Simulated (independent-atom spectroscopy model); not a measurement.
# Electron backscattering and penetration of In

Material: In, density 7.31 g/cm³ (nominal value). Simulated by single-scattering Monte Carlo in a thick homogeneous target (6000 tracks per energy, so values carry statistical noise): Dirac partial-wave elastic cross sections of free atoms and continuous slowing down by the Joy-Luo formula, without straggling or secondary electrons. Tracks are followed down to 3 % of the beam energy or 100 eV, whichever is larger.

Beam tilt 60° from the normal.

| beam (keV) | backscatter coefficient | mean exit energy / beam energy | depth holding 99 % of tracks (nm) | median deposition depth (nm) | radius holding 90 % of exits (nm) |
| --- | --- | --- | --- | --- | --- |
| 3 | 0.55 | 0.76 | 66 | 15 | 39 |
| 5 | 0.56 | 0.78 | 130 | 33 | 78 |
| 30 | 0.58 | 0.82 | 2300 | 610 | 1300 |

Run: 1.0 s of CPU time on 1 thread of Intel(R) Xeon(R) Processor @ 2.60GHz (shared host), peak memory 0.87 GiB.
